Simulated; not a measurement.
MgTe:
```
MgTe
1.0
    4.57356     0.00000     0.00000
   -2.28678     3.96082     0.00000
    0.00000     0.00000    22.38806
Mg Te
6 6
Direct
  0.00000   0.00000   0.99967
  0.00000   0.00000   0.49967
  0.66667   0.33333   0.83327
  0.33333   0.66667   0.33327
  0.66667   0.33333   0.16659
  0.33333   0.66667   0.66659
  0.00000   0.00000   0.87455
  0.00000   0.00000   0.37455
  0.66667   0.33333   0.70814
  0.33333   0.66667   0.20814
  0.66667   0.33333   0.04148
  0.33333   0.66667   0.54148
```

x, y and z are the axes in which the lattice vectors are written.

Q: Give the proper piezoelectric stress tensor with relaxed ions from the unnamed program at the r²SCAN level (PAW).

A: In C/m², rows x, y, z, Voigt columns; mesh uncertainty up to 0.00.
```
 0.00   0.00   0.00   0.00   0.08   0.00
 0.00   0.00   0.00   0.08   0.00   0.00
 0.09   0.09  -0.17   0.00   0.00   0.00
```

The elastic tensor of the same run (GPa):

|  | 1 | 2 | 3 | 4 | 5 | 6 |
|---|---|---|---|---|---|---|
| 1 | 56.9 | 30.5 | 24.8 | 0.0 | 0.0 | 0.0 |
| 2 | 30.5 | 56.9 | 24.8 | 0.0 | 0.0 | 0.0 |
| 3 | 24.8 | 24.8 | 62.7 | 0.0 | 0.0 | 0.0 |
| 4 | 0.0 | 0.0 | 0.0 | 11.7 | 0.0 | 0.0 |
| 5 | 0.0 | 0.0 | 0.0 | 0.0 | 11.7 | 0.0 |
| 6 | 0.0 | 0.0 | 0.0 | 0.0 | 0.0 | 13.2 |

Q: Convert to strain constants d = e·S.

A: In pC/N:
```
 0.0   0.0   0.0   0.0   6.6   0.0
 0.0   0.0   0.0   6.6   0.0   0.0
 2.2   2.2  -4.5   0.0   0.0   0.0
```

Space group P6_3mc. A made-up cell: these elements were put on the sites of a structure type; the Crystallography Open Database files this formula in space group No. 186, but the cells were not matched. Whether it is the stable phase at ambient conditions was not checked. The cell was relaxed with r²SCAN under the symmetry of its start; its stability against distortions is not shown here. Signs of piezoelectric constants follow the polarity of the cell as given. Scalar-relativistic: spin–orbit coupling is off unless named, which matters more the heavier the elements.

Potentials: the later of the program's two PAW sets.
